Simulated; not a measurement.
The relaxed structure here is a generated cell of ZrSe2: the first start was made by placing the elements on the sites of a structure type, and the end was not matched to a known phase here, so it may be hypothetical. Known forms of ZrSe2 include space group No. 164.

One stationary structure of ZrSe2. Space group P6₂22 (No. 180), AFLOW prototype AB2_hP9_180_d_j (C40, as in CrSi2). Computed with PBE (plane waves to 420 eV, PAW, scalar-relativistic).

```cif
data_Se6Zr3
_chemical_formula_sum 'Zr3 Se6'
_space_group_name_H-M_alt 'P 1'
_space_group_IT_number 1
_cell_length_a 5.06021
_cell_length_b 5.06021
_cell_length_c 7.95151
_cell_angle_alpha 90.000
_cell_angle_beta 90.000
_cell_angle_gamma 120.000
loop_
_space_group_symop_operation_xyz
  'x, y, z'
loop_
_atom_site_label
_atom_site_type_symbol
_atom_site_fract_x
_atom_site_fract_y
_atom_site_fract_z
_atom_site_occupancy
Zr1 Zr 0.50000 0.00000 0.00000 1
Zr2 Zr 0.50000 0.50000 0.33333 1
Zr3 Zr 0.00000 0.50000 0.66667 1
Se1 Se 0.17185 0.34369 0.00000 1
Se2 Se 0.82815 0.17185 0.33333 1
Se3 Se 0.65631 0.82815 0.66667 1
Se4 Se 0.82815 0.65631 0.00000 1
Se5 Se 0.17185 0.82815 0.33333 1
Se6 Se 0.34369 0.17185 0.66667 1
```

* **Volume per atom**: 19.59 Å³
* **Band gap**: no gap (metallic)
* **Density of states at the Fermi level**: about 0.44 states/eV/atom (0.05 eV Fermi–Dirac broadening, 11×11×6 k-mesh)
* **Shortest distances**: Se–Zr 2.88 Å; Se–Se 2.88 Å
* **k-mesh**: 11×11×6

Band energies at high-symmetry points (eV from the Fermi level; labels of this space group; no spin-orbit coupling), from −5 eV up to 2.4 eV:

```tsv
point	energies
Γ	-4.67 -4.67 -3.49 -3.15 -3.15 -2.63 -2.36 -2.36 -0.11 -0.08 0.10 0.17 0.17 0.18 0.42 0.42 1.85 1.85
M	-4.32 -4.10 -3.26 -2.75 -2.50 -2.28 -2.01 -1.51 -1.40 -1.20 -1.19 -0.68 -0.35 0.65 0.77 0.92 1.18 1.57 1.83 2.05 2.16
K	-4.26 -4.26 -3.69 -3.69 -3.27 -3.27 -3.15 -3.14 -1.90 -1.90 -0.40 0.25 0.25 0.54 0.54 0.72 1.04 1.04 1.13 1.13 1.52 1.66 1.82 1.82 1.90 1.90
A	-4.42 -3.36 -3.36 -2.92 -2.63 -2.63 -2.53 -2.53 -1.72 -1.16 -1.16 -1.04 1.65 1.72 1.72 1.76 2.19 2.19
L	-4.67 -4.59 -3.51 -2.83 -2.69 -2.26 -2.26 -2.05 -0.99 -0.91 -0.85 -0.77 0.23 0.49 0.83 0.97 1.20 1.51 1.73 1.81
H	-4.61 -4.61 -3.81 -3.81 -3.72 -3.47 -2.31 -2.31 -1.66 -1.66 -1.22 -0.16 -0.16 0.17 0.76 0.76 0.91 0.91 1.21 1.68 1.84 1.84 2.08 2.12
```

No spin polarisation in the result.

The run could not lose the symmetry of its start: the end is stationary, and may be a saddle point rather than a minimum.
